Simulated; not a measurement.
BAsO$_{4}$:
Space group I-4 (No. 82); a = b = 4.486 Å, c = 6.812 Å, α = β = γ = 90.00°

| atom | site | symmetry | x | y | z |
|---|---|---|---|---|---|
| B | 2d | -4.. | 0.5000 | 0.0000 | 0.2500 |
| As | 2a | -4.. | 0.0000 | 0.0000 | 0.0000 |
| O | 8g | 1 | 0.3421 | 0.2246 | 0.3675 |
(The calculation used a cell of 6 atoms; values per cell refer to that cell.)

Relaxed at zero pressure with r²SCAN in a plane-wave PAW code.

**Question.** The volume is lowered by 3 % and shape and atoms relax at that volume. What pressure results, and how do the axes share the change?

**Answer.** 1.8 GPa; a -1.4 %, b -1.4 %, c -0.1 %; the energy rises by 2 meV/atom.

**Question.** The gap sampled on the k-mesh is 5.53 eV before. And after?

**Answer.** 5.58 eV.

**Question.** Give the new structure.

**Answer.** 
Space group I-4 (No. 82); a = b = 4.421 Å, c = 6.803 Å, α = β = γ = 90.00°

| atom | site | symmetry | x | y | z |
|---|---|---|---|---|---|
| B | 2d | -4.. | 0.5000 | 0.0000 | 0.2500 |
| As | 2a | -4.. | 0.0000 | 0.0000 | 0.0000 |
| O | 8g | 1 | 0.3350 | 0.2238 | 0.3674 |

The phase is kept; no other phase was compared at this pressure.

The workflow started from a Materials Project entry (that database holds measured and hypothetical structures alike); the Crystallography Open Database files this formula in space group No. 82, but the cells were not matched. Whether it is the stable phase at ambient conditions was not checked. Symmetry was held in the r²SCAN relaxation; its stability against distortions is not shown here. Scalar-relativistic: spin–orbit coupling is off unless named, which matters more the heavier the elements.

Potentials: the later of the program's two PAW sets.
